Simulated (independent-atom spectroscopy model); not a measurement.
Model calculation of the refractive index n = 1 − δ + i β from Henke atomic scattering factors, independent atoms; the tables cover 30 eV to 30 keV.

The intended calculation: K₂CoI₄, density 3.669 g/cm³, photon energy 1253.6 eV.

Problem. This was typed. What does the program do?

```yaml
formula: K2CoI4
density: 3.669   # g/cm3
photon_energy: 12   # eV
```

Solution. It refuses the input: photon energy outside the tables. The typed 12 eV is below 30 eV. The sound input gives δ = 3.548e-04 and β = 1.553e-04.
